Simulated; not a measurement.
## What DFT gives for ThSb2

```yaml
crystal:
  lattice:
    - [4.31517, 0.00000, 0.00000]
    - [0.00000, 4.31517, 0.00000]
    - [0.00000, 0.00000, 9.09230]
  atoms:
    - { symbol: Sb, position: [0.00000, 0.00000, 0.00000] }
    - { symbol: Sb, position: [0.50000, 0.50000, 0.00000] }
    - { symbol: Th, position: [0.00000, 0.50000, 0.27500] }
    - { symbol: Th, position: [0.50000, 0.00000, 0.72500] }
    - { symbol: Sb, position: [0.00000, 0.50000, 0.63700] }
    - { symbol: Sb, position: [0.50000, 0.00000, 0.36300] }
```

Level: PBEsol, spin-orbit coupling; 420 eV; 8×8×4 Γ-centred mesh; fermi-dirac occupations (width 0.0877 eV); the program, fixed geometry.

The state carries no moments; the state need not be the lowest.

Q: Which atom feels the largest force, and which way?

A: The largest is on Sb5 (and as large on other atoms): 0.21 eV/Å, components (0.00, 0.00, -0.21). It makes 105° with the line to a nearest neighbour, Th4 at 3.15 Å.

Q: What is the formation energy?

A: -0.80 eV an atom against the elements' usual phases (free molecules for gases, crystals otherwise, with no correction for O₂ or N₂), so it is bound against them; other compounds may still compete. Relaxing would lower it.

Q: Metal or insulator?

A: It is a metal, with about 2.6 states/eV a cell as the mean within 0.25 eV of the Fermi level, mostly Sb p (55 %), Th f (20 %) and Th d (17 %).

Q: Which element gives electrons and which takes them?

A: Bader charges in e: Th +1.56, Sb -1.07 to -0.49. In the mean Th gives up most and Sb takes most.

Q: Is the cell too large or too small?

A: The pressure is 1.3 GPa (compression positive), so with the atoms held at these fractions the cell would first expand. The principal stresses -0.5, 2.2, 2.2 GPa differ, so its shape would change too.

Origin: a database entry at a rescaled volume.

The run behind this (6 atoms in its input) took 2.7 min on 2 threads (processor not recorded). The program was a development build.
